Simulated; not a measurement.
ScAu:
```cif
data_AuSc
_chemical_formula_sum 'Sc1 Au1'
_space_group_name_H-M_alt 'P 1'
_space_group_IT_number 1
_cell_length_a 3.32141
_cell_length_b 3.32141
_cell_length_c 3.32141
_cell_angle_alpha 90.000
_cell_angle_beta 90.000
_cell_angle_gamma 90.000
loop_
_space_group_symop_operation_xyz
  'x, y, z'
loop_
_atom_site_label
_atom_site_type_symbol
_atom_site_fract_x
_atom_site_fract_y
_atom_site_fract_z
_atom_site_occupancy
Sc1 Sc 0.50000 0.50000 0.50000 1
Au1 Au 0.00000 0.00000 0.00000 1
```

Relaxed with LDA.

Question: Decompose the optical modes at the zone centre into irreducible representations, and say which are infrared and Raman allowed.

Answer: Point group m-3m: Γ_opt = T1u. Infrared: T1u. Raman: none.

Question: Assign frequencies (DFPT, DFT-LDA with PAW potentials).

Answer: T1u 156 cm⁻¹.

Space group Pm-3m (CsCl type). The workflow started from a Materials Project entry (that database holds measured and hypothetical structures alike); the Crystallography Open Database files this formula in space group No. 221, but the cells were not matched. Its standing as an ambient phase is unchecked. The LDA relaxation kept the symmetry of its start; of distortions, only those at the zone centre were tested. The run is not spin-polarised. As this level gives no gap, phonon frequencies hold no LO–TO term and depend on the k-mesh and smearing (Fermi–Dirac, 0.1 eV here). Spin–orbit coupling is left out wherever it is not named.

Potentials: the later of the program's two PAW sets.
